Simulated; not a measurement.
Question: ReB2 in space group P6_3/mmc (No. 194; Re on 2c, B on 4f) is relaxed with PBE in a plane-wave PAW code. What lattice parameters of the conventional cell result?

Answer: a = 2.910 Å, c = 7.496 Å.

Question: Give the free coordinates with the occupied sites.

Answer: In one choice of origin and axes:

| atom | site | symmetry | x | y | z |
|---|---|---|---|---|---|
| Re | 2c | -6m2 | 0.3333 | 0.6667 | 0.2500 |
| B | 4f | 3m. | 0.6667 | 0.3333 | 0.0476 |

Question: Is it a metal or does it have a gap at this level?

Answer: No gap at this level.

The workflow started from an entry of the Crystallography Open Database (COD). Its standing as an ambient phase is unchecked. The PBE relaxation kept the symmetry of its start; its stability against distortions is not shown here. No spin polarisation was allowed. Spin–orbit coupling is left out wherever it is not named.

Potentials: the later of the program's two PAW sets.
